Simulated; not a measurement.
Method: r²SCAN, scalar-relativistic; no spin polarisation; PAW, 600 eV, Γ-centred 8×8×8 mesh, 0.05 eV Gaussian smearing. The datasets are the program's generated set soft_2.

The calculation on XCu, where X is one element, gave:

```json
{"Space group": "Pm-3m (No. 221) at a tolerance of 0.01 Å", "Conventional cell": "a = 4.067 Å, b = 4.067 Å, c = 4.067 Å, α = 90.00°, β = 90.00°, γ = 90.00°", "Volume": "33.64 Å³/atom", "Band gap": "zero (metallic)", "Density of states at the Fermi level": "1.1 states/(eV·atom)", "Bader charges": "X 1.07; Cu -1.07 e", "Formation energy from the elements (0 K, uncorrected)": "0.23 eV/atom (unstable against the elements)"}
```

Sites: X on 1a, Cu on 1b.

Which element is X?
A. Ac
B. Ra
C. Th
D. Fr

B. X is Ra, so the compound is RaCu.

The start was a prototype's sites filled with these elements, not a measured cell.

No spin–orbit coupling, a notable omission for heavy elements.

Wall-clock times with 2 atoms in the input, where recorded: r2SCAN fixed-volume relaxation (5 runs), 69 to 79 s each; r2SCAN single point, 1.9 min. They ran on 2 threads (processor not recorded). The times give a sense of scale, and aren't a controlled comparison. The program was a development build.
